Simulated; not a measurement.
NbC:
```cif
data_CNb
_chemical_formula_sum 'Nb1 C1'
_space_group_name_H-M_alt 'P 1'
_space_group_IT_number 1
_cell_length_a 3.16903
_cell_length_b 3.16903
_cell_length_c 3.16903
_cell_angle_alpha 60.000
_cell_angle_beta 60.000
_cell_angle_gamma 60.000
loop_
_space_group_symop_operation_xyz
  'x, y, z'
loop_
_atom_site_label
_atom_site_type_symbol
_atom_site_fract_x
_atom_site_fract_y
_atom_site_fract_z
_atom_site_occupancy
Nb1 Nb 0.00000 0.00000 0.00000 1
C1 C 0.50000 0.50000 0.50000 1
```

Relaxed with r²SCAN.

Task: Which orbitals make up the states near the Fermi level in r²SCAN in a plane-wave PAW code?

Result: Within 0.5 eV of the Fermi level: Nb 4d 73 %, C 2p 23 %. Projections are on Löwdin-orthogonalised atomic valence shells; empty p or d shells of many metals are not among them.

Task: Tabulate the density of states.

Result: States/eV per cell of 2 atoms, in 0.25 eV bins, energy from the Fermi level.

```
E (eV)  total  Nb 4d  C 2p  Nb 5s
------  -----  -----  ----  -----
-7.85    0.03   0.01  0.01   0.00
-7.60    0.14   0.06  0.06   0.01
-7.35    0.23   0.10  0.10   0.02
-7.10    0.35   0.15  0.15   0.02
-6.85    0.51   0.21  0.22   0.04
-6.60    0.80   0.33  0.36   0.06
-6.35    0.87   0.35  0.40   0.06
-6.10    0.93   0.36  0.45   0.06
-5.85    1.00   0.37  0.51   0.07
-5.60    0.77   0.28  0.40   0.05
-5.35    1.04   0.46  0.51   0.03
-5.10    1.78   0.83  0.86   0.02
-4.85    2.60   1.20  1.28   0.02
-4.60    4.20   1.94  2.04   0.01
-4.35    2.78   1.38  1.29   0.01
-4.10    1.47   0.80  0.62   0.00
-3.85    1.04   0.55  0.45   0.00
-3.60    0.81   0.41  0.37   0.00
-3.35    0.66   0.32  0.31   0.00
-3.10    0.54   0.26  0.27   0.00
-2.85    0.45   0.21  0.23   0.00
-2.60    0.38   0.16  0.20   0.00
-2.35    0.30   0.12  0.17   0.00
-2.10    0.24   0.10  0.13   0.00
-1.85    0.26   0.12  0.14   0.00
-1.60    0.35   0.16  0.17   0.00
-1.35    0.48   0.25  0.21   0.00
-1.10    0.55   0.33  0.20   0.00
-0.85    0.57   0.37  0.18   0.00
-0.60    0.60   0.40  0.17   0.00
-0.35    0.65   0.46  0.17   0.00
-0.10    0.68   0.49  0.16   0.00
0.15     0.73   0.54  0.16   0.00
0.40     0.79   0.60  0.16   0.01
0.65     0.87   0.66  0.17   0.01
0.90     0.96   0.74  0.17   0.01
1.15     1.13   0.88  0.20   0.01
1.40     1.13   0.90  0.17   0.01
1.65     1.19   0.95  0.19   0.01
1.90     1.72   1.41  0.23   0.02
2.15     2.03   1.71  0.24   0.02
2.40     1.75   1.45  0.23   0.02
2.65     1.41   1.13  0.22   0.02
2.90     1.15   0.82  0.26   0.03
3.15     1.61   1.00  0.50   0.07
3.40     4.74   3.59  0.97   0.12
3.65     0.56   0.36  0.17   0.01
3.90     0.49   0.29  0.15   0.01
4.15     0.52   0.30  0.16   0.01
4.40     0.53   0.29  0.16   0.01
4.65     0.57   0.31  0.17   0.01
```

Space group Fm-3m (rock salt). Symmetry was held in the r²SCAN relaxation; of distortions, only those at the zone centre were tested. The run is not spin-polarised. Spin–orbit coupling is left out wherever it is not named.

Potentials: the later of the program's two PAW sets.
